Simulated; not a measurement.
A run. Input:

Input:
```yaml
crystal:
  lattice:
    - [2.6600001844, 0.0, 0.0]
    - [-1.3300000922, 2.3036277338, 0.0]
    - [0.0, 0.0, 4.93696]
  atoms:
    - { symbol: Zn, position: [0.3333333333, 0.6666666667, 0.75] }
    - { symbol: Zn, position: [0.6666666667, 0.3333333333, 0.25] }
kpoints:
  mp_grid: { grid: [14, 14, 7] }
basis: { xc_grid: 2 }
hamiltonian:
  xc: pbesol
  pseudopotentials: { paw: { folder: ./paw }, kind: paw }
scf:
  occupations: { method: gaussian, width: 0.1 }
relax:
  f_tol: 0.02
  max_steps: 150
  cell: {}
output: { eigenvalues: true }
```

Output (shortened):

```
Pseudopotential: Zn, paw, valence charge 12
Functional definition: PBEsol
Crystal: 2 atoms, lattice volume = 30.252 Å³
Basis set: ecut = 420 eV, 587 PW (Γ), exchange–correlation on 36×36×72 points (8 copies of the dense FFT grid, shifted against one another)
Bands: 16, of which v1, the nominal top of the filled ones, is band 12 counted from 1 (11 counted from 0)
Symmetry: 24 space group operations
Space group: P63/mmc (ITA 194), of the structure as read, at distance tolerance 3.1e-5 Å
k-points: 96 of 1372
SCF 1 converged in 7 iterations: F = -6561.775473 eV  dr2 = 1.50e-9
relax step   1: F+E_penalty+E_count = -6561.77547339 eV  Δ(F+E_penalty+E_count) = +0.000e0 eV  max|allowed force component| = 2.961e-16 eV/Å  Δτ_max = 0.0000 Å  P = -5.050 GPa  Ω = 30.252 Å³  (7 SCF iters, dr2 threshold 1.00e-7 eV, accepted)
Crystal: 2 atoms, lattice volume = 28.544 Å³
Basis set: ecut = 420 eV, 561 PW (Γ), exchange–correlation on 36×36×72 points (8 copies of the dense FFT grid, shifted against one another)
SCF 2 converged in 5 iterations: F = -6561.812925 eV  dr2 = 1.22e-7
relax step   2: F+E_penalty+E_count = -6561.81292456 eV  Δ(F+E_penalty+E_count) = -3.745e-2 eV  max|allowed force component| = 1.480e-16 eV/Å  Δτ_max = 0.0000 Å  P = -1.053 GPa  Ω = 28.544 Å³  energy of the carried Pulay correction = +1.196e-3 eV  (5 SCF …
Crystal: 2 atoms, lattice volume = 28.059 Å³
SCF 3 converged in 5 iterations: F = -6561.815323 eV  dr2 = 6.80e-9
relax step   3: F+E_penalty+E_count = -6561.81532252 eV  Δ(F+E_penalty+E_count) = -2.398e-3 eV  max|allowed force component| = 2.961e-16 eV/Å  Δτ_max = 0.0000 Å  P = +0.292 GPa  Ω = 28.059 Å³  energy of the carried Pulay correction = +1.555e-3 eV  (5 SCF …
Crystal: 2 atoms, lattice volume = 28.031 Å³
Basis set: ecut = 420 eV, 549 PW (Γ), exchange–correlation on 36×36×72 points (8 copies of the dense FFT grid, shifted against one another)
SCF 4 converged in 4 iterations: F = -6561.815800 eV  dr2 = 2.46e-8
relax step   4: F+E_penalty+E_count = -6561.81579989 eV  Δ(F+E_penalty+E_count) = -4.774e-4 eV  max|allowed force component| = 3.793e-16 eV/Å  Δτ_max = 0.0000 Å  P = +0.263 GPa  Ω = 28.031 Å³  energy of the carried Pulay correction = +1.572e-3 eV  (4 SCF …
Crystal: 2 atoms, lattice volume = 27.619 Å³
SCF 5 converged in 6 iterations: F = -6561.805738 eV  dr2 = 1.78e-9
relax step   5: F+E_penalty+E_count = -6561.80573799 eV  Δ(F+E_penalty+E_count) = +1.006e-2 eV  max|allowed force component| = 2.498e-16 eV/Å  Δτ_max = 0.0000 Å  P = +1.126 GPa  Ω = 27.619 Å³  energy of the carried Pulay correction = +1.842e-3 eV  (6 SCF …
Crystal: 2 atoms, lattice volume = 28.081 Å³
SCF 6 converged in 7 iterations: F = -6561.816025 eV  dr2 = 1.38e-13
relax step   6: F+E_penalty+E_count = -6561.81602463 eV  Δ(F+E_penalty+E_count) = -2.247e-4 eV  max|allowed force component| = 3.701e-17 eV/Å  Δτ_max = 0.0000 Å  P = -0.243 GPa  Ω = 28.081 Å³  energy of the carried Pulay correction = +1.518e-3 eV  (7 SCF iters, accepted)
Crystal: 2 atoms, lattice volume = 28.073 Å³
SCF 7 converged in 4 iterations: F = -6561.816421 eV  dr2 = 3.84e-8
relax step   7: F+E_penalty+E_count = -6561.81642122 eV  Δ(F+E_penalty+E_count) = -3.966e-4 eV  max|allowed force component| = 2.961e-16 eV/Å  Δτ_max = 0.0000 Å  P = -0.045 GPa  Ω = 28.073 Å³  energy of the carried Pulay correction = +1.534e-3 eV  (4 SCF …
Crystal: 2 atoms, lattice volume = 28.059 Å³
SCF 8 converged in 3 iterations: F = -6561.816639 eV  dr2 = 1.83e-7
relax step   8: F+E_penalty+E_count = -6561.81663856 eV  Δ(F+E_penalty+E_count) = -2.173e-4 eV  max|allowed force component| = 9.252e-17 eV/Å  Δτ_max = 0.0000 Å  P = -0.087 GPa  Ω = 28.059 Å³  energy of the carried Pulay correction = +1.540e-3 eV  (3 SCF …
Crystal: 2 atoms, lattice volume = 28.038 Å³
SCF 9 converged in 3 iterations: F = -6561.816662 eV  dr2 = 1.77e-8
relax step   9: F+E_penalty+E_count = -6561.81666200 eV  Δ(F+E_penalty+E_count) = -2.344e-5 eV  max|allowed force component| = 1.203e-16 eV/Å  Δτ_max = 0.0000 Å  P = -0.015 GPa  Ω = 28.038 Å³  energy of the carried Pulay correction = +1.556e-3 eV  (3 SCF …
Crystal: 2 atoms, lattice volume = 28.038 Å³
Basis set: ecut = 420 eV, 549 PW (Γ), exchange–correlation on 36×36×64 points (8 copies of the dense FFT grid, shifted against one another)
SCF 10 converged in 6 iterations: F = -6561.815198 eV  dr2 = 9.86e-14
relax step  10: F+E_penalty+E_count = -6561.81519816 eV  Δ(F+E_penalty+E_count) = +1.464e-3 eV  max|allowed force component| = 1.110e-16 eV/Å  Δτ_max = 0.0000 Å  P = -0.030 GPa  Ω = 28.038 Å³  stress off target by 4.27e-2 GPa  SCF on the basis re-selected at …
SCF converged after 6 iterations
Free energy (F): -6561.815198 eV
Harris-Foulkes:  -6561.815198 eV  (|F-HF|=0.00e0)
Internal energy: -6561.813978 eV  (E = F + TS)
E sigma→0 (E₀):  -6561.814588 eV
Entropy (-TS):   -0.001220 eV (-0.610 meV/atom)
Fermi energy:    12.170756 eV
--- Per-component energies (eV) ---
  E_band       = 118.009437
  E_kinetic    = 296.924450
  E_local      = -3405.230670  (includes V_loc(G=0)·N_el)
  E_nonlocal   = 1635.201711
  E_hartree    = 1264.087660
  E_xc         = -157.109372
  E_vxc        = -104.815963  (∫ρ·V_xc dr)
  E_paw        = -3715.629505  (= ΣΔE_a)
  E_vpaw       = -832.244913  (= ΣTr[D̂ρ^β])
  E_aug_tail   = -0.000486  (compensation charges beyond the density's cutoff)
  E_ewald      = -2481.652478
  E_core_change = 1.594712  (= ΣΔE_core)
  E_smearing   = -0.001220  (= −TS)
  E_closure    =  0.000000  (closes the sum)
  Σ components = -6561.815198   (vs F -6561.815198, Δ=0.00e0)
--- Forces (eV/Å), atoms counted from 1 ---
  atom   1  Zn     0.00000000     0.00000000     0.00000000
  atom   2  Zn     0.00000000     0.00000000     0.00000000
  max |Σ_I F_I| component: 7.40e-17 eV/Å
--- Stress (GPa, compression-positive) ---
       -0.023661       0.000000       0.000000
        0.000000      -0.023661       0.000000
        0.000000       0.000000      -0.042660
  P = ⅓ Tr σ = -0.0300 GPa (-0.300 kbar)
--- Band table (eV; the first three rows and the last of 96) ---
  k-point 0: bands = ["0.9919", "3.2323", "4.0722", "4.2565", "4.2565", "4.3326", "4.3326", "4.6192", "4.6192", "4.9321", "4.9321", "8.2918", "9.7924", "28.2849", "29.3314", "29.3314"]
  k-point 1: bands = ["1.1369", "3.2200", "4.0669", "4.2507", "4.2507", "4.3223", "4.3223", "4.6444", "4.6444", "4.9232", "4.9232", "6.9872", "11.4000", "25.9778", "29.4763", "29.4763"]
  k-point 2: bands = ["1.5591", "3.1430", "4.0661", "4.2431", "4.2431", "4.2967", "4.2967", "4.7062", "4.7062", "4.8951", "4.8951", "5.4957", "13.8361", "22.7103", "29.8958", "29.8958"]
  k-point 95: bands = ["3.8320", "3.8752", "4.0301", "4.0386", "4.2467", "4.3081", "4.5286", "4.5692", "4.9325", "4.9545", "12.1032", "12.1823", "13.5263", "13.7788", "14.7583", "15.6478"]
--- Relaxed structure (9 steps of the walk, 8 accepted, 1 SCFs on fresh bases) ---
  F+E_penalty+E_count = -6561.81519816 eV   max|allowed force component| = 1.110e-16 eV/Å   (the final SCF, on the basis selected at the relaxed cell)
  cell:  # Å, volume = 28.0384 Å³
    - [2.640073527349493, 0.0, 0.0]
    - [-1.3200367636747465, 2.286370742543452, 0.0]
    - [0.0, 0.0, 4.64504441379616]
  atoms:
    - { symbol: Zn, position: [0.3333333333333333, 0.6666666666666666, 0.7499999999999999] }
    - { symbol: Zn, position: [0.6666666666666665, 0.3333333333333333, 0.24999999999999997] }
```

Cost: very roughly 40 core-seconds on shared cores.

Space group P6_3/mmc (hcp (Mg type)). The cell was relaxed with PBEsol under the symmetry of its start.

Potentials: the earlier of the program's two PAW sets. The files were generated under PBE; for other functionals the program regenerates the frozen cores, and for LDA and PBEsol the local potential too.

The program is a plane-wave DFT code.
